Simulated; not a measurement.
MgO in space group Pm-3n (No. 223; Mg on 6c, O on 6d) under volume change, LDA in a plane-wave PAW code, scaled uniformly.

| V (Å³/atom) | E − E(relaxed) (meV/atom) | P (GPa) | gap on the k-mesh (eV) |
|---|---|---|---|
| 12.769 | [?] | [?] | [?] |
| 13.190 | 18.2 | 7.34 | 2.99 |
| 13.611 | 4.3 | 3.38 | 2.93 |
| 14.032 | 0.0 | -0.01 | 2.87 |
| 14.453 | 3.9 | -2.93 | 2.81 |
| 14.874 | [?] | [?] | [?] |
| 15.295 | 32.1 | -7.60 | 2.69 |

Task: Fill in the missing entries.

Result: 
- 12.769, E − E(relaxed) (meV/atom): 43.4
- 12.769, P (GPa): 11.94
- 12.769, gap on the k-mesh (eV): 3.05
- 14.874, E − E(relaxed) (meV/atom): 15.0
- 14.874, P (GPa): -5.44
- 14.874, gap on the k-mesh (eV): 2.75

Task: What does a third-order Birch–Murnaghan fit give for V₀, B₀ and B′?

Result: V₀ = 14.03 Å³/atom, B₀ = 105 GPa, B′ = 4.0.

Task: How does the gap respond to pressure near equilibrium?

Result: dE_g/d ln V ≈ -2.0 eV, so dE_g/dP = −(dE_g/d ln V)/B₀ ≈ 19 meV/GPa (for the gap sampled on this mesh).

The workflow started from a Materials Project entry (that database holds measured and hypothetical structures alike); the Crystallography Open Database copy checked does not list it. It is not the phase usual at ambient conditions (space group No. 225). Symmetry was held in the LDA relaxation; phonons on a q-mesh show no instability.

Potentials: the later of the program's two PAW sets.
